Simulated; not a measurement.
### Question
Mo2N (anti-anatase, space group No. 141) is relaxed with PBEsol (plane waves, PAW). What lattice parameters of the conventional cell result?

### Answer
a = 4.214 Å, c = 7.951 Å.

### Question
Give the free coordinates with the occupied sites.

### Answer
In one choice of origin and axes:

```json
[
 {"atom": "Mo", "site": "8e", "symmetry": "2mm.", "x": "0.0000", "y": "0.0000", "z": "0.2393"},
 {"atom": "N", "site": "4b", "symmetry": "-4m2", "x": "0.0000", "y": "0.0000", "z": "0.5000"}
]
```

### Question
Is it a metal or does it have a gap at this level?

### Answer
No gap at this level.

Space group I4_1/amd (anti-anatase). The workflow started from a Materials Project entry (that database holds measured and hypothetical structures alike); the Crystallography Open Database files this formula in space group No. 141, but the cells were not matched. Whether it is the stable phase at ambient conditions was not checked. The PBEsol relaxation kept the symmetry of its start; phonons show weakly imaginary modes. No spin polarisation was allowed. Spin–orbit coupling is left out wherever it is not named.

Potentials: the earlier of the program's two PAW sets. The files were generated under PBE; for other functionals the program regenerates the frozen cores, and for LDA and PBEsol the local potential too.
